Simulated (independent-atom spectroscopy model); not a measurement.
Angle-resolved photoemission from 0.79 nm Ta on SiO₂

Model calculation of the angle-resolved photoelectron peak ratio of a uniform film on a substrate, with effective attenuation lengths from TPP-2M inelastic mean free paths (nominal band gaps) corrected for elastic scattering by the single-scattering albedo, Dirac-Hartree-Slater cross sections, magic-angle geometry in the dipole approximation. Angles are from the surface normal. Film Ta (15.91 g/cm³) on SiO₂ (2.2 g/cm³), photon energy 1486.7 eV, peaks Ta 4d5/2 (film) and O 1s (substrate).

Attenuation lengths: 1.51 nm for the film peak in the film, 1.22 nm for the substrate peak in the film and 2.59 nm in the substrate.

The ratio is R = R∞·[1 − exp(−d/(L_f cos θ))]/exp(−d/(L_s cos θ)), with L_f and L_s the first two lengths and R∞ = 2.222 the ratio of the bulk signals, which holds the third.

```csv
emission angle (°),film/substrate ratio
0,1.73
10,1.76
20,1.88
30,2.12
40,2.55
45,2.90
50,3.38
55,4.10
```
